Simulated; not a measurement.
This input for At (hcp) was spoiled on purpose:

```yaml
crystal:
  lattice:
    - [3.521145978894, 1.366026042356e-10, 0.0]
    - [-1.760572989565, 3.049401868087, 0.0]
    - [0.0, 0.0, 9.6831824505]
  atoms:
    - { symbol: At, position: [0.3333333333333, 0.6666666666667, 0.75] }
    - { symbol: At, position: [0.6666666666667, 0.3333333333333, 0.25] }
basis:
  ecutwfc: 600
  ecutrho_ratio: 5
kpoints:
  mp_grid: { grid: [14, 14, 6] }
hamiltonian:
  xc: pbe
scf:
  occupations: { method: gaussian, width: 0.05 }
  convergence: { dr2_threshold: 0.0 }
  max_iter: 80
output:
  forces: true
  stress: true
```

Launched as:
```sh
dft run input.yaml --threads 2 --pin off --max-ram 3072MiB --backend cpu --events-out ev --progress --plain --runs-dir out
```

Problem. What is wrong with it?

Solution. A threshold that can't be met. Against the sound input: scf.convergence.dr2_threshold: 0.0 (the cap on iterations is only a precaution).

What the program printed:

```
Error: invalid value for `scf.convergence.dr2_threshold`: must be finite and > 0; got 0 eV
```

The input was refused before any iteration. Run time: 0.05 s on 2 threads of Intel(R) Xeon(R) Platinum 8488C (Sapphire Rapids), with other jobs on the host, peak memory 0.04 GiB. The run before the change (PBE, 600 eV, 14×14×6 mesh) gave:

| run | P (GPa) | gap on the mesh (eV) | cell moment (μB) | largest force component (eV/Å) |
| --- | --- | --- | --- | --- |
| sound | 0.0 | metal | – | 0.000 |

Of that run: The cutoff lies a little under the one recommended for one of the datasets.
